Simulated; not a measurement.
Here is the system:

RuO2:
```
RuO2
1.0
    4.46662     0.00000     0.00000
    0.00000     4.46662     0.00000
    0.00000     0.00000     3.09313
Ru O
2 4
Cartesian
  2.23331   2.23331   1.54656
  0.00000   0.00000   0.00000
  3.60066   0.86595   1.54656
  0.86595   3.60066   1.54656
  1.36736   1.36736   0.00000
  3.09926   3.09926   0.00000
```

This is the PBEsol-relaxed structure.

Problem. All from PBEsol (plane waves, PAW), unless another level is named. Give the highest zone-centre frequency.

Solution. 711 cm^-1.

Problem. What about the Debye temperature from the elastic constants?

Solution. 567 K.

Space group P4_2/mnm (rutile). The cell was relaxed with PBEsol under the symmetry of its start; of distortions, only those at the zone centre were tested. The run is not spin-polarised. As this level gives no gap, shear constants depend on the k-mesh and smearing (Fermi–Dirac, 0.1 eV here). As this level gives no gap, phonon frequencies hold no LO–TO term and depend on the k-mesh and smearing (Fermi–Dirac, 0.1 eV here).

Potentials: the earlier of the program's two PAW sets. The files were generated under PBE; for other functionals the program regenerates the frozen cores, and for LDA and PBEsol the local potential too.
